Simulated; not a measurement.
## Property card for BN

BN:
```
CELL_PARAMETERS angstrom
      2.59518     0.00000     0.00000
     -1.29759     2.24749     0.00000
      0.00000     0.00000     5.79885
ATOMIC_POSITIONS crystal
  B  0.50000 0.00000 0.50000
  B  0.00000 0.50000 0.16667
  B  0.50000 0.50000 0.83333
  N  0.50000 0.00000 0.00000
  N  0.00000 0.50000 0.66667
  N  0.50000 0.50000 0.33333
```

Space group P6_222 (No. 180); conventional cell a = b = 2.595 Å, c = 5.799 Å, α = β = 90.00°, γ = 120.00°.

Method: PBE+D3(BJ) (plane waves, PAW). Structure relaxed to zero pressure with the same functional. Other levels are named where they apply.

Cell and energy:

```json
{
 "volume_per_atom": "5.64 Å³",
 "density": "3.66 g/cm³",
 "Formation energy from the elements (no fitted shifts)": "-0.32 eV/atom"
}
```

Electronic structure:

```json
{
  "band_gap": "3.71 eV (indirect)",
  "valence_band_maximum": "at Γ",
  "conduction_band_minimum": "on the M–K line, 8 % of the way from M (6 equivalent valleys)",
  "smallest_direct_gap_on_the_standard_path": "6.25 eV",
  "electron_effective_mass": "0.33, 0.60, 0.69 mₑ (principal values)",
  "hole_effective_mass": "0.41, 2.4, 2.4 mₑ (principal values)",
  "HSE06 gap on the PBE+D3(BJ) cell": "5.01 eV"
}
```

Mechanics:

```json
{
  "Bulk modulus (Birch–Murnaghan fit)": "384 GPa",
  "Pressure derivative B′": "3.8",
  "Elastic constants (relaxed ions, GPa)": "C11 = 879, C12 = 154, C13 = 98.4, C33 = 1000, C44 = 339",
  "mechanical_stability": "stable (all eigenvalues of C positive)",
  "hill_bulk_and_shear_moduli": "385 and 367 GPa",
  "Young's modulus": "835 GPa",
  "Poisson's ratio": "0.14",
  "debye_temperature_from_the_elastic_constants": "1840 K",
  "Piezoelectric stress constants (proper, relaxed ions, C/m²)": "e14 = 0.04, e25 = -0.04"
}
```

Dielectric response:

```json
{
 "Electronic dielectric constant ε∞ (DFPT)": "6.18 (xx = yy), 6.33 (zz)",
 "Static dielectric constant ε0 (ions relaxed, cell fixed)": "10.7 (xx = yy), 10.8 (zz)",
 "Born charges (a third of the trace)": "B +2.13, N -2.13 e"
}
```

Phonons:

```json
{
 "Highest zone-centre frequency (without LO–TO term)": "1130 cm⁻¹",
 "zone_centre_stability": "no imaginary mode at Γ",
 "dynamical_stability_on_the_path": "stable (no imaginary branch)",
 "zero_point_energy": "140.8 meV/atom",
 "Vibrational entropy at 300 K": "4.2 J/(K·mol of atoms)"
}
```

Charges:

```json
{
 "bader_charges": "B +2.09, N -2.09 e"
}
```

The cell is a constructed one: a structure type filled with these elements; neither database checked (COD, Materials Project) lists it. It is not the phase usual at ambient conditions (space group No. 186, 194, 216). Symmetry was held in the PBE+D3(BJ) relaxation. Signs of piezoelectric constants follow the polarity of the cell as given. The references are the lowest solids computed at this level, not always the standard phases (solids in place of the gases).

Potentials: the later of the program's two PAW sets.
